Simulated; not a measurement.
One crystal and one scan (energy against volume) at two levels, r2SCAN+rVV10 (plane waves to 500 eV, PAW, scalar-relativistic) and PBE-D3(BJ) (plane waves to 420 eV, PAW, scalar-relativistic), each from its own relaxed cell and on its own mesh. The cell shown is that of r2SCAN+rVV10.

hypothetical CeO$_{2}$ (CdI2 type)

```
CELL_PARAMETERS angstrom
      3.59486     0.00000     0.00000
     -1.79743     3.11324     0.00000
      0.00000     0.00000     4.40671
ATOMIC_POSITIONS crystal
  Ce 0.00000 0.00000 0.00000
  O  0.33333 0.66667 0.20465
  O  0.66667 0.33333 0.79535
```

The volume is varied about the relaxed value V₀ at fixed cell shape. The atoms relax within the cell's symmetry.

The energy includes the smearing's −TS. CeO2 is run without spin polarisation. CeO2 was placed on the CdI2 prototype; in this space group it isn't among the measured cells at hand, so it is a hypothetical phase, unless it forms under other conditions; the measured ambient cells at hand have space group No. 225. CeO2 was relaxed with its symmetry unable to fall. The PAW data are the program's earlier set. The filling of the f shell was not checked against other fillings, so treat energies with care. With the shape held, the modulus is that of even scaling; a crystal free to change shape is softer. Percentages come from the unrounded values. Both scans cover V/V₀ from 0.940 to 1.060.

Results of r2SCAN+rVV10:

- Lattice constant a (Å): 3.595
- Lattice constant c (Å): 4.407
- Relaxed volume (Å³/atom): 16.44
- Band gap of the relaxed cell, no spin-orbit coupling (eV): 2.48
- Pressure at the smallest volume (GPa): 6.70
- Energy cost of the largest compression (meV/atom): 19.6
- Energy cost of the largest expansion (meV/atom): 16.3
- Bulk modulus at fixed cell shape B₀ (third-order Birch-Murnaghan fit) (GPa): 96.5
- Pressure for 5 % compression (fit) (GPa): 5.4

Q: Estimate the PBE-D3(BJ) values.

A: 
```csv
quantity,PBE-D3(BJ),r2SCAN+rVV10 − PBE-D3(BJ)
Lattice constant a (Å),3.602,-0.007 (-0.2 %)
Lattice constant c (Å),4.523,-0.116 (-2.6 %)
Relaxed volume (Å³/atom),16.94,-0.50 (-2.9 %)
"Band gap of the relaxed cell, no spin-orbit coupling (eV)",2.23,+0.25 (+11 %)
Pressure at the smallest volume (GPa),6.04,+0.66 (+11 %)
Energy cost of the largest compression (meV/atom),18.3,+1.3 (+7 %)
Energy cost of the largest expansion (meV/atom),15.2,+1.1 (+7 %)
Bulk modulus at fixed cell shape B₀ (third-order Birch-Murnaghan fit) (GPa),87.3,+9.2 (+11 %)
Pressure for 5 % compression (fit) (GPa),4.9,+0.5 (+11 %)
```

r2SCAN+rVV10 gives the higher value for: band gap of the relaxed cell, no spin-orbit coupling; pressure at the smallest volume; energy cost of the largest compression; energy cost of the largest expansion; bulk modulus at fixed cell shape B₀; pressure for 5 % compression. r2SCAN+rVV10 gives the lower value for: lattice constant c; relaxed volume. They agree on: lattice constant a (within 0.2 %).

(A scan under strain: stresses follow from slopes of the energy per volume, elastic moduli from its curvatures.)
